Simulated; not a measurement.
Here is the system:

Al:
```yaml
crystal:
  lattice:
    - [0.00000, 2.00699, 2.00699]
    - [2.00699, 0.00000, 2.00699]
    - [2.00699, 2.00699, 0.00000]
  atoms:
    - { symbol: Al, position: [0.00000, 0.00000, 0.00000] }
```

This is the PBEsol-relaxed structure.

**Question.** All from the unnamed program at the PBEsol level (PAW), unless another level is named. Give the Poisson's ratio.

**Answer.** 0.32.

**Question.** Next, the elastic constants (relaxed ions, GPa)?

**Answer.** C11 = 119, C12 = 64.1, C44 = 36.7.

Space group Fm-3m (fcc (Cu type)). The cell was relaxed with PBEsol under the symmetry of its start. As this level gives no gap, shear constants depend on the k-mesh and smearing (Fermi–Dirac, 0.1 eV here).

Potentials: the earlier of the program's two PAW sets. The files were generated under PBE; for other functionals the program regenerates the frozen cores, and for LDA and PBEsol the local potential too.
